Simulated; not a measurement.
The relaxed structure here is a generated cell of BAs: the first start was made by placing the elements on the sites of a structure type, and the end was not matched to a known phase here, so it may be hypothetical. Known forms of BAs include space group No. 216.

One stationary structure of BAs. The numbers are results of r2SCAN (plane waves to 500 eV, PAW, scalar-relativistic), not measurements.

```
CELL_PARAMETERS angstrom
      2.91959    -2.87776     0.00000
      2.91959     2.87776     0.00000
     -0.28225     0.00000     3.28936
ATOMIC_POSITIONS crystal
  B  0.96446 0.31836 0.62016
  B  0.68164 0.03554 0.37984
  As 0.37486 0.02815 0.85180
  As 0.97185 0.62514 0.14820
```

**Question.** Find the space group and the Wyckoff positions (tolerance 0.01 Å).

**Answer.** Space group C2 (No. 5); a = 5.839 Å, b = 5.756 Å, c = 3.301 Å, α = 90.00°, β = 94.90°, γ = 90.00°

| atom | site | symmetry | x | y | z |
|---|---|---|---|---|---|
| B | 4c | 1 | 0.1414 | 0.1770 | 0.6202 |
| As | 4c | 1 | 0.2985 | 0.3266 | 0.1482 |

**Question.** Give the shortest distances between elements (the closest pairs, up to four, under 3.6 Å).

**Answer.** B–B 1.77 Å; As–B 2.06 Å; As–As 2.62 Å.

```json
{
  "volume_per_atom": "13.82 Å³",
  "band_gap": "no gap (metallic)",
  "Density of states at the Fermi level": "about 0.20 states/eV/atom (0.05 eV Fermi–Dirac broadening, 11×11×14 k-mesh)"
}
```

No spin polarisation in the result.

It was reached from a disturbed copy of a Pm-3m (No. 221) cell (CsCl type), against which it lies -1.27 eV/atom.
